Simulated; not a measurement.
Monolayer PdF$_{2}$ (flat square MX2-type, P4/mmm in the vacuum cell, 3 atoms) under equal strain ε along x and y, atoms relaxed, DFT-r²SCAN+D4 with PAW potentials. Strained cells keep size and symmetry, so buckling is not allowed; words on stability below refer to the unstrained layer.

| ε (%) | tension xx (N/m) |
|---|---|
| -4 | -6.35 |
| -2 | -2.75 |
| 0 | 0.00 |
| 2 | ? |
| 4 | 3.73 |

Question: Fit the shown tensions and predict the withheld one.

Answer: A parabola gives σ = 0.04 + 125.6ε + (-841)ε² N/m, whose slope estimates C11 + C12. At ε = 0.02 that is 2.22 N/m. The run itself gave 2.13 N/m.

The layer was typed in or built on a layer type; whether it exists free-standing was not checked. It is flat by the symmetry kept. The cell was relaxed with r²SCAN+D4 under the symmetry of its start; its stability against distortions is not shown here. The unstrained layer is a metal and ends weakly ferromagnetic (0.16 μB per cell), the only order run, not a proven ground state. The moment shrinks under compression and is gone at -4 %, so the fitted tensions don't all belong to one magnetic state. The cell computed holds one magnetic atom, so no antiferromagnetic order was within reach. Other orbital occupations within this spin state were not tried. No Hubbard U is applied.

Potentials: the later of the program's two PAW sets.
